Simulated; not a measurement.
TiPbO$_{3}$ (tetragonal-perovskite type, space group P4mm)

```yaml
crystal:
  lattice:
    - [3.84192, 0.00000, 0.00000]
    - [0.00000, 3.84192, 0.00000]
    - [0.00000, 0.00000, 4.48707]
  atoms:
    - { symbol: Ti, position: [0.50000, 0.50000, 0.47506] }
    - { symbol: Pb, position: [0.00000, 0.00000, 0.02361] }
    - { symbol: O, position: [0.50000, 0.50000, 0.86311] }
    - { symbol: O, position: [0.50000, 0.00000, 0.37211] }
    - { symbol: O, position: [0.00000, 0.50000, 0.37211] }
```

The slice is a (001) plane (indices of the conventional cell) through the point (0.000, 0.500, 0.372) (fractional), spanned by u = [100] and v = [010] in vectors of this cell: u (3.84 Å) and v (3.84 Å, at 90° to u). It covers one period; positions are fractions (u, v).

These are r2SCAN (plane waves to 500 eV, PAW, scalar-relativistic) values and carry that method's errors. k mesh 9×9×8. These are valence fields of a PAW run, semicore shells included where kept as valence: close to a nucleus they are smooth pseudo fields. Spin-orbit coupling is left out, though Pb is heavy. TiPbO3 is run without spin polarisation. TiPbO3 was relaxed with its symmetry unable to fall.

Three fields on this plane, each scaled to ten steps between its own extremes (0 low, 9 high; the total valence density on a logarithmic scale, the potential cut 8 eV below its top; x marks points blanked near nuclei; v = 0 in the bottom row):

Map A
```
|xxxxxx76679xxxxxxx97667xxxxx|
|xxxxx876568xxxxxxx865678xxxx|
|xxxxx7655579xxxxx9755567xxxx|
|xxxx765444578999875444567xxx|
|xx8765433345677765433345678x|
|7665543333455666554333345566|
|5544332233456666654332233445|
|3332222234567777765432222233|
|2221112345678xxx876543211122|
|11111123567xxxxxxx7653211111|
|0000112457xxxxxxxxx754211000|
|0000123468xxxxxxxxx864321000|
|000012356xxxxxxxxxxx65321000|
|000012357xxxxxxxxxxx75321000|
|000012356xxxxxxxxxxx65321000|
|0000123468xxxxxxxxx864321000|
|0000112457xxxxxxxxx754211000|
|11111123567xxxxxxx7653211111|
|2221112345678xxx876543211122|
|3332222234567777765432222233|
|5544332233456666654332233445|
|7665543333455666554333345566|
|xx8765433345677765433345678x|
|xxxx765444578999875444567xxx|
|xxxxx7655579xxxxx9755567xxxx|
|xxxxx876568xxxxxxx865678xxxx|
|xxxxxx76679xxxxxxx97667xxxxx|
|xxxxxx76679xxxxxxx97667xxxxx|
```

Map B
```
|xxxxxx00124xxxxxxx42100xxxxx|
|xxxxx001247xxxxxxx742100xxxx|
|xxxxx0013589xxxxx9853100xxxx|
|xxxx000135787424787531000xxx|
|xx0000012455421245542100000x|
|0000000112332101233211000000|
|0000000011111000111110000000|
|0000000000000000000000000000|
|0000000000000xxx000000000000|
|00000000000xxxxxxx0000000000|
|0000000000xxxxxxxxx000000000|
|0000000000xxxxxxxxx000000000|
|000000000xxxxxxxxxxx00000000|
|000000000xxxxxxxxxxx00000000|
|000000000xxxxxxxxxxx00000000|
|0000000000xxxxxxxxx000000000|
|0000000000xxxxxxxxx000000000|
|00000000000xxxxxxx0000000000|
|0000000000000xxx000000000000|
|0000000000000000000000000000|
|0000000011111000111110000000|
|0000000112332101233211000000|
|xx0000012455421245542100000x|
|xxxx000135787424787531000xxx|
|xxxxx0013589xxxxx9853100xxxx|
|xxxxx001247xxxxxxx742100xxxx|
|xxxxxx00124xxxxxxx42100xxxxx|
|xxxxxx00012xxxxxxx21000xxxxx|
```

Map C
```
|xxxxxx20000xxxxxxx00002xxxxx|
|xxxxx030000xxxxxxx000030xxxx|
|xxxxx4310000xxxxx0000134xxxx|
|xxxx465300000000000003564xxx|
|xx1677642000000000002467761x|
|8898887642000000000246788898|
|9999998764310000013467899999|
|9999999876533212335678999999|
|9999999987640xxx046789999999|
|99999999874xxxxxxx4789999999|
|8889999986xxxxxxxxx689999988|
|8888999991xxxxxxxxx199999888|
|778899998xxxxxxxxxxx89999887|
|778899998xxxxxxxxxxx89999887|
|778899998xxxxxxxxxxx89999887|
|8888999991xxxxxxxxx199999888|
|8889999986xxxxxxxxx689999988|
|99999999874xxxxxxx4789999999|
|9999999987640xxx046789999999|
|9999999876533212335678999999|
|9999998764310000013467899999|
|8898887642000000000246788898|
|xx1677642000000000002467761x|
|xxxx465300000000000003564xxx|
|xxxxx4310000xxxxx0000134xxxx|
|xxxxx030000xxxxxxx000030xxxx|
|xxxxxx20000xxxxxxx00002xxxxx|
|xxxxxx10000xxxxxxx00001xxxxx|
```

Assign the maps to these fields: density of the lowest conduction band (whole band as if filled, smooth part); valence electron density; electrostatic potential energy of an electron, from the cell's mean.

A is the valence electron density; B is the density of the lowest conduction band (whole band as if filled, smooth part); C is the electrostatic potential energy of an electron, from the cell's mean.
